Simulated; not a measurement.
# Stress against strain in HfC

```xyz
2
Lattice="0.0000 2.3250 2.3250 2.3250 0.0000 2.3250 2.3250 2.3250 0.0000" Properties=species:S:1:pos:R:3 pbc="T T T"
Hf    2.3250    2.3250    2.3250
C     0.0000    0.0000    0.0000
```

Atoms are numbered in the order listed.

The geometry is COD entry 1539502, unchecked; take it as a test cell.

Spin–orbit coupling is left out, though it moves levels of the heavy atoms by tenths of an eV or more.

Level of theory: DFT, PBEsol, all-electron LAPW, scalar-relativistic.

Settings: a Γ-centred 15×15×15 k mesh, Fermi–Dirac smearing of 0.05 eV, basis error target 1 meV/atom, no spin polarisation.

The strain is applied along the Cartesian axes of the cell as listed (γ is the engineering shear, twice εxy = εyz = εzx). Fractional coordinates are held (clamped ions).

σ is the change of stress from the unstrained cell, whose pressure is -6.51 GPa (positive in compression); in σ tension is positive, so slopes are stress–strain coefficients at that pressure. In a metal the k mesh adds noise.

Only quantities that a quadratic follows smoothly over the whole series are listed; rougher ones are left out.

| γ | σxy (GPa) |
| --- | --- |
| -0.0300 | -4.79 |
| -0.0100 | -1.62 |
| 0.0000 | 0.00 |
| 0.0100 | 1.68 |
| 0.0200 | 3.43 |
| 0.0300 | 5.25 |

Question: Fit the series and read off the stiffness at zero strain.

Answer: Least-squares fits y = p0 + p1 x + p2 x² to the rows give σxy (GPa): p1 = 167, p2 = 250. So C44 (clamped ions) = 167 GPa.

Question: One run, at γ = -0.0200, is withheld. Predict its row.

Answer: The fits give -3.24; the run gave -3.21.

Run times: 7 timed runs behind this (inputs of 2 atoms) needed 28 s to 1.7 min of wall time each (median 93 s), on one thread of Arm Neoverse V1 or Arm Neoverse V2. Launch command: `dft run input.yaml --threads 1 --pin off --max-ram 3072MiB --backend cpu --events-out ev --progress --plain --runs-dir out`. The hosts were shared with other jobs. The program was a development build.
